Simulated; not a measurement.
Values for one crystal, relaxed and computed with an electronic-structure code at the PBEsol level (PAW); other levels are named.

Volume per atom: 11.42 Å³
Electronic character: metallic (no gap)
Poisson's ratio: 0.24
Mechanical stability: stable (all eigenvalues of C positive)
Pressure derivative B′: 4.2
Bulk modulus (Birch–Murnaghan fit): 279 GPa
Formation energy from the elements (no fitted shifts): -1.85 eV/atom

Question: Pick the material that matches.
A) Ti2BiN, P6_3/mmc (Ti on 4f, Bi on 2c, N on 2a)
B) Zr2N, anti-rutile
C) HfN, NiAs type
D) TaN, Pm-3m (Ta on 3c, N on 3d)

Answer: C, HfN, NiAs type

The first step of the workflow began from a Materials Project structure, measured or hypothetical; the Crystallography Open Database copy checked does not list it. It is not the phase usual at ambient conditions (space group No. 225). The PBEsol relaxation kept the symmetry of its start; its stability against distortions is not shown here. No spin polarisation was allowed. The references are the lowest solids computed at this level, not always the standard phases (solids in place of the gases). Scalar-relativistic: spin–orbit coupling is off unless named, which matters more the heavier the elements.

Potentials: the later of the program's two PAW sets.
